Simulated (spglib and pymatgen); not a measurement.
Space group P-3m1 (No. 164); a = 3.811 Å, b = 3.811 Å, c = 6.400 Å, α = 90.00°, β = 90.00°, γ = 120.00°

```csv
atom,site,symmetry,x,y,z
Zr,1a,-3m.,0.0000,0.0000,0.0000
Se,2d,3m.,0.3333,0.6667,0.2441
```

Q: With the formal charges Zr +4, Se -2, give the electrostatic site potentials and the Ewald energy per formula unit.

A: Ewald energy -92.99 eV per ZrSe2 (-8973 kJ/mol). Potentials: Zr (1a) -27.62 V, Se (2d) 18.88 V (zero of potential: the cell average). This is the point-charge term alone, without repulsion, polarisation or covalency.

Structure: Materials Project mp-2076, relaxed with DFT. Analysis: spglib and pymatgen, 0.01 Å.
